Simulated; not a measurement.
Problem. Monolayer Au (flat triangular-type, P6/mmm in the vacuum cell, 1 atoms) is relaxed with DFT-PBE with PAW potentials. What in-plane lattice constant results?

Solution. a = 2.741 Å.

Electronic character: metallic. Work function: 5.50 eV. Gap with spin–orbit coupling: none.

The layer was typed in or built on a layer type; whether it exists free-standing was not checked. It is flat by the symmetry kept. The cell was relaxed with PBE under the symmetry of its start; whether a distortion lowers the energy is not shown. Scalar-relativistic: spin–orbit coupling is off unless named, which matters more the heavier the elements.

Potentials: the later of the program's two PAW sets.
